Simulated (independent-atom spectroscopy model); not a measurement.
Calculated thin-foil intensities (RBEB ionisation, xraylib yields and rates) for an ideal detector. Only a fixed set of main lines is modelled (Kα, Kβ; from Sc Lℓ, Lη, Lα, Lβ1-4,6,15, Lγ1-3; from Gd Mα and Mβ, which are rough), and Siegbahn partners within 80 eV are merged at their weighted mean. Lines under 0.5 % are left out. Conditions: 200 keV beam, spectrum up to 20 keV.

Question: Every element of the compound shows at least one peak. Which elements are present, and in what ratio?

```tsv
energy (keV)	relative intensity
2.307	97.5
2.464	6.0
3.485	3.6
3.780	1.2
3.936	96.0
4.221	43.2
4.292	17.8
4.371	0.78
4.508	13.4
4.633	4.0
4.803	6.2
5.065	3.8
5.146	1.2
5.228	100.0
5.722	43.8
5.723	6.6
5.829	9.9
5.893	0.92
6.090	16.5
6.604	7.4
6.894	3.9
```

In this model the signal per atom, relative to the largest, is 0.975 for the peak at 2.307, 0.960 for the peak at 3.936, 1.00 for the peak at 5.228.

Answer: NdSI. Assignments: 2.307 S Kα1,2, 2.464 S Kβ1,3, 3.485 I Lℓ, 3.780 I Lη, 3.936 I Lα1,2, 4.221 I Lβ1, 4.292 I Lβ3,4, 4.371 I Lβ6, 4.508 I Lβ2,15, 4.633 Nd Lℓ, 4.803 I Lγ1, 5.065 I Lγ2,3, 5.146 Nd Lη, 5.228 Nd Lα1,2, 5.722 Nd Lβ1, 5.723 Nd Lβ4, 5.829 Nd Lβ3, 5.893 Nd Lβ6, 6.090 Nd Lβ2,15, 6.604 Nd Lγ1, 6.894 Nd Lγ2,3. Intensity over signal per atom gives S 97.5/0.975 ≈ 100, I 96.0/0.960 ≈ 100, Nd 100.0/1.00 ≈ 100, in the ratio 1 : 1 : 1.
